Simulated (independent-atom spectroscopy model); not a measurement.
Ion backscattering of Te₄Rh₃

Material: Te₄Rh₃, density 8.76 g/cm³ (from a DFT-relaxed cell). Simulated ion backscattering from a thin film (Rutherford cross sections with L'Ecuyer screening, mean atomic weights, no energy loss or resonances); ideal resolution, and atoms about as light as the ion give no peak.

Input settings:

```yaml
task: "rbs"
elements: ["Te", "Rh"]
counts: [4, 3]
density: 8.76   # g/cm^3
ion: "H"
ion_energy: 0.3   # MeV
scattering_angle: 150   # deg
```

Conditions: 0.3 MeV ¹H ions, scattering angle 150°.

| energy (keV) | assignment | relative intensity | kinematic factor | cross section (b/sr) |
| --- | --- | --- | --- | --- |
| 289.2 | Rh | 56.5 | 0.9641 | 32.6 |
| 291.3 | Te | 100.0 | 0.9710 | 43.3 |
